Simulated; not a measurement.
Input file for the program:

Input:
```yaml
crystal:
  lattice:
    - [4.1518742322, 0.0, 0.0]
    - [-2.0759371161, 3.5956285584, 0.0]
    - [0.0, 0.0, 6.6564521035]
  atoms:
    - { symbol: Li, position: [0.6666666667, 0.3333333333, 0.3787717383] }
    - { symbol: Li, position: [0.3333333333, 0.6666666667, 0.6212282617] }
    - { symbol: Ce, position: [0.0, 0.0, 0.0] }
    - { symbol: P, position: [0.6666666667, 0.3333333333, 0.7687152333] }
    - { symbol: P, position: [0.3333333333, 0.6666666667, 0.2312847667] }
kpoints:
  mp_grid: { grid: [8, 8, 4] }
hamiltonian:
  xc: r2scan
  pseudopotentials: { kind: paw }
scf:
  occupations: { method: fixed }
checkpoint: { read: static.run }
output: { write_density: true, elf: true, volumetric_format: npy }
```

Output (shortened):

```
Pseudopotential: Li, paw, valence charge 3
Pseudopotential: Ce, paw, valence charge 12
Pseudopotential: P, paw, valence charge 5
Functional definition: r2SCAN
Crystal: 5 atoms, lattice volume = 99.371 Å³
Basis set: ecut = 500 eV, 2527 PW (Γ), exchange–correlation on 128×128×200 points (64 copies of the dense FFT grid, shifted against one another)
Bands: 19, of which v1, the nominal top of the filled ones, is band 14 counted from 1 (13 counted from 0)
Symmetry: 12 space group operations
Space group: P-3m1 (ITA 164), of the structure as read, at distance tolerance 4.6e-5 Å
k-points: 35 of 256
Stability of the state it starts from, as read at its close in the unpolarized treatment …
iter 1 solved again at ethr=2.33e-7 eV; its pass at ethr=3.10e-3 eV (dr2=6.53e-5 eV) is discarded
SCF iter   1: F=—  HF=-8524.031942 eV  |F-HF|=—  |Δ(HF+E_count)|=         —  Δρ=8.37e-7  dr2=9.64e-10  dr2_τ=3.50e-11  ethr=2.33e-7  ⟨swp⟩=3.9  Hψ=5005  notcnv=0  defer=102
preconditioner: auto → Resta (q_TF=auto, 2.209 Å⁻¹)
SCF iter   2: F=-8524.031942 eV  HF=-8524.031942 eV  |F-HF|=6.95e-9  |Δ(HF+E_count)|=   9.99e-8  Δρ=2.19e-6  dr2=7.02e-9  dr2_τ=3.63e-11  ethr=3.44e-12  ⟨swp⟩=12.0  Hψ=4237  notcnv=0
SCF 1 converged in 2 iterations: F = -8524.031942 eV  dr2 = 7.02e-9
SCF converged after 2 iterations
Free energy (F): -8524.031942 eV
Harris-Foulkes:  -8524.031942 eV  (|F-HF|=6.95e-9)
Internal energy: -8524.031942 eV  (E = F + TS)
E sigma→0 (E₀):  -8524.031942 eV
Fermi energy:    6.222199 eV
--- Per-component energies (eV) ---
  E_band       = -235.042333
  E_kinetic    = 564.402512
  E_local      = -957.488758  (includes V_loc(G=0)·N_el)
  E_nonlocal   = -56.769715
  E_hartree    = 316.881442
  E_xc         = -362.406257
  E_vxc        = -444.622336  (∫ρ·V_xc dr)
  E_paw        = -6686.428275  (= ΣΔE_a)
  E_vpaw       = 3.154723  (= ΣTr[D̂ρ^β])
  E_aug_tail   = -0.000202  (compensation charges beyond the density's cutoff)
  E_vtau       = 22.516660  (kinetic-family band-sum trace: ∫τ·v_τ [+ j·A + Jᵃ·Aᵃ] dr)
  E_ewald      = -1342.123382
  E_core_change = -0.099308  (= ΣΔE_core)
  E_smearing   =  0.000000  (= −TS)
  E_closure    =  0.000000  (closes the sum)
  Σ components = -8524.031942   (vs F -8524.031942, Δ=0.00e0)
  [band-id]    e_kinetic+e_local+e_nonlocal+2·e_hartree+e_vxc+e_vpaw+e_augmentation_tail+e_vtau = -235.044233   (vs E_band -235.042333, Δ=-1.90e-3)
--- Band table (eV; the first three rows and the last of 35) ---
  k-point 0: bands = ["-40.0406", "-40.0232", "-28.7855", "-11.3518", "-10.9596", "-10.9596", "-3.3613", "-1.9724", "3.1923", "4.8098", "4.8098", "6.0593", "6.2222", "6.2222", "7.1767", "7.3522", "7.3522", "7.5567", "8.4837"]
  k-point 1: bands = ["-40.0406", "-40.0232", "-28.7855", "-11.3530", "-10.9596", "-10.9596", "-3.2655", "-2.1328", "3.5911", "4.8552", "4.8552", "5.6538", "6.1510", "6.1510", "7.1603", "7.3557", "7.3557", "7.5568", "8.0463"]
  k-point 2: bands = ["-40.0406", "-40.0232", "-28.7855", "-11.3542", "-10.9595", "-10.9595", "-3.1390", "-2.3200", "4.3876", "4.8096", "4.9060", "4.9060", "6.0733", "6.0733", "7.1440", "7.3592", "7.3592", "7.5567", "7.8105"]
  k-point 34: bands = ["-40.0327", "-40.0303", "-28.7456", "-11.4091", "-11.2540", "-11.1755", "-2.4712", "-2.1623", "4.0572", "4.3330", "4.9374", "4.9528", "5.2216", "5.5933", "7.2343", "7.3033", "7.3071", "7.3634", "7.3825"]
```

Cost: about 15 core-seconds (a rough figure) on shared cores.

The first step of the workflow began from a Materials Project structure, measured or hypothetical; the Crystallography Open Database copy checked does not list it. Whether it is the stable phase at ambient conditions was not checked. The cell was relaxed with r²SCAN under the symmetry of its start; of distortions, only those at the zone centre were tested. The run is not spin-polarised. The 4f shell is in the valence. No Hubbard U is applied. Spin–orbit coupling is left out wherever it is not named.

Potentials: the later of the program's two PAW sets.

The program is a plane-wave DFT code.
